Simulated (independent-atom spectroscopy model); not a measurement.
Calculated thin-foil intensities (RBEB ionisation, xraylib yields and rates) for an ideal detector. Only a fixed set of main lines is modelled (Kα, Kβ; from Sc Lℓ, Lη, Lα, Lβ1-4,6,15, Lγ1-3; from Gd Mα and Mβ, which are rough), and Siegbahn partners within 80 eV are merged at their weighted mean. Lines under 0.5 % are left out. Conditions: 80 keV beam, spectrum up to 20 keV.

Task: Which composition gives this spectrum?

| energy (keV) | relative intensity |
| --- | --- |
| 1.037 | 3.3 |
| 1.068 | 1.2 |
| 1.188 | 66.9 |
| 1.219 | 28.2 |
| 1.291 | 3.7 |
| 2.377 | 3.7 |
| 2.519 | 1.1 |
| 2.696 | 100.0 |
| 2.834 | 36.2 |
| 2.906 | 8.4 |
| 2.923 | 0.69 |
| 3.001 | 6.7 |
| 3.144 | 2.5 |
| 3.364 | 1.4 |
| 4.121 | 0.53 |
| 4.649 | 13.7 |
| 5.042 | 6.0 |
| 5.062 | 0.92 |
| 5.143 | 1.4 |
| 5.384 | 2.2 |
| 5.792 | 1.0 |
| 6.069 | 0.54 |
| 9.876 | 44.3 |
| 10.980 | 6.3 |

In this model the signal per atom, relative to the largest, is 1.00 for the peak at 1.188, 0.997 for the peak at 2.696, 0.820 for the peak at 4.649.

A. La₂Ge₅Rh₃
B. LaGe₄Rh₆
C. La₃Ge₄Rh₄
D. LaGe₂Rh₂

Result: B. Assignments: 1.037 Ge Lℓ, 1.068 Ge Lη, 1.188 Ge Lα1,2, 1.219 Ge Lβ1, 1.291 Ge Lβ3,4, 2.377 Rh Lℓ, 2.519 Rh Lη, 2.696 Rh Lα1,2, 2.834 Rh Lβ1, 2.906 Rh Lβ3,4, 2.923 Rh Lβ6, 3.001 Rh Lβ2,15, 3.144 Rh Lγ1, 3.364 Rh Lγ2,3, 4.121 La Lℓ, 4.649 La Lα1,2, 5.042 La Lβ1, 5.062 La Lβ4, 5.143 La Lβ3, 5.384 La Lβ2,15, 5.792 La Lγ1, 6.069 La Lγ2,3, 9.876 Ge Kα1,2, 10.980 Ge Kβ1,3. Intensity over signal per atom gives Ge 66.9/1.00 ≈ 67, Rh 100.0/0.997 ≈ 100, La 13.7/0.820 ≈ 17, in the ratio 4 : 6 : 1.
